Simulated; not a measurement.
BaF2 (fluorite, space group No. 225) under volume change, plane-wave PAW PBEsol, scaled uniformly.

```csv
V (Å³/atom),E − E(relaxed) (meV/atom),P (GPa),gap on the k-mesh (eV)
17.532,36.1,7.31,7.21
18.110,15.0,4.43,7.08
18.687,3.5,2.02,6.95
19.265,0.0,0.00,6.83
19.843,3.2,-1.70,6.71
20.421,11.9,-3.13,6.59
20.999,25.4,-4.32,6.47
```

Task: What does a third-order Birch–Murnaghan fit give for V₀, B₀ and B′?

Result: V₀ = 19.27 Å³/atom, B₀ = 61.7 GPa, B′ = 4.8.

Task: How does the gap respond to pressure near equilibrium?

Result: dE_g/d ln V ≈ -4.1 eV, so dE_g/dP = −(dE_g/d ln V)/B₀ ≈ 67 meV/GPa (for the gap sampled on this mesh).

Space group Fm-3m (fluorite). The cell was relaxed with PBEsol under the symmetry of its start. Scalar-relativistic: spin–orbit coupling is off unless named, which matters more the heavier the elements.

Potentials: the later of the program's two PAW sets.
